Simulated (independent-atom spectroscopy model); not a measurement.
X-ray reflectivity of WO₃ / InP

Model calculation of the specular X-ray reflectivity by Parratt recursion with Névot-Croce roughness and Henke factors; no beam divergence or background; θ is the grazing angle of incidence, not 2θ. Photon energy 8047.8 eV; layers from the top.

```
layer  density (g/cm³)  thickness (nm)  roughness of its top (nm)
  WO₃             6.63            5.66                       0.72
  InP             4.81       substrate                       0.63
```

```
θ (°)  log₁₀ R
  0.1    -0.02
 0.15    -0.03
  0.2    -0.05
 0.25    -0.08
  0.3    -0.25
 0.35    -0.71
  0.4    -1.03
 0.45    -1.30
  0.5    -1.56
 0.55    -1.81
  0.6    -2.08
 0.65    -2.34
  0.7    -2.61
 0.75    -2.87
  0.8    -3.10
 0.85    -3.28
  0.9    -3.38
 0.95    -3.45
    1    -3.50
 1.05    -3.55
  1.1    -3.62
 1.15    -3.71
  1.2    -3.83
 1.25    -3.96
  1.3    -4.12
 1.35    -4.30
  1.4    -4.51
 1.45    -4.73
  1.5    -4.96
 1.55    -5.17
  1.6    -5.32
 1.65    -5.40
  1.7    -5.43
 1.75    -5.45
  1.8    -5.48
 1.85    -5.53
  1.9    -5.61
 1.95    -5.72
    2    -5.85
 2.05    -6.01
```

The reflectivity stays below one half from 0.35° on. Away from its ends the grid shows no minima deeper than 0.02 in log₁₀ R, and log₁₀ R is -6.0 at 2.05°.
